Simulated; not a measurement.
A starting guess for Ga$_{2}$PN:

```xyz
4
Lattice="3.5078 0.0000 0.0000 -1.7539 3.0379 0.0000 0.0000 0.0000 5.7116" Properties=species:S:1:pos:R:3 pbc="T T T"
Ga     0.0000     0.0000     2.8505
Ga     1.7539     1.0126     5.7063
P      0.0000     0.0000     5.0029
N      1.7539     1.0126     2.1471
```

What pressure and largest force component does PBEsol (plane waves, PAW) find here?

7.3 GPa and 3.88 eV/Å.

Cell and atoms are relaxed under the start's symmetry. What changes?

The volume grows by 2.0 % and the energy changes by -210 meV/atom; space group P3m1. Structure at the end of this first relaxation, on a coarse k-mesh:
```xyz
4
Lattice="3.5009 0.0000 0.0000 -1.7504 3.0319 0.0000 0.0000 0.0000 5.8516" Properties=species:S:1:pos:R:3 pbc="T T T"
Ga     0.0000     0.0000     2.7264
Ga     1.7504     1.0106     6.0875
P      0.0000     0.0000     5.0876
N      1.7504     1.0106     2.1903
```

The start of the workflow was typed in or built on a structure type; neither database checked (COD, Materials Project) lists it. Whether it is the stable phase at ambient conditions was not checked. The PBEsol relaxation kept the symmetry of its start; whether a distortion lowers the energy is not shown.

Potentials: the earlier of the program's two PAW sets. The files were generated under PBE; for other functionals the program regenerates the frozen cores, and for LDA and PBEsol the local potential too.
